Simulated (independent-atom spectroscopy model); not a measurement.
Calculated for a thin film: kinematic factor at the mean atomic weight, Rutherford cross section in the laboratory frame with L'Ecuyer screening, area = atoms × cross section. Energy loss, isotope splitting and nuclear resonances are left out, resolution is ideal, and atoms about as light as the ion give no peak. Conditions: 1.5 MeV ⁴He ions, scattering angle 150°.

Problem. Which composition gives this spectrum?

```
energy (keV)  relative intensity
         577                 4.3
         878                 3.6
         982                 2.7
        1352               100.0
```

In this model the signal per atom, relative to the largest, is 0.0161 for the peak at 577, 0.0533 for the peak at 878, 0.0796 for the peak at 982, 1.00 for the peak at 1352.

A. Nd₂Si₂Cl₃O₈
B. Nd₃Si₂ClO₈
C. Nd₂Si₂Cl₃O₁₆
D. Nd₃Si₂Cl₃O₆

Solution. B. Assignments: 577 O, 878 Si, 982 Cl, 1352 Nd. Intensity over signal per atom gives O 4.3/0.0161 ≈ 270, Si 3.6/0.0533 ≈ 67, Cl 2.7/0.0796 ≈ 33, Nd 100.0/1.00 ≈ 100, in the ratio 8 : 2 : 1 : 3.
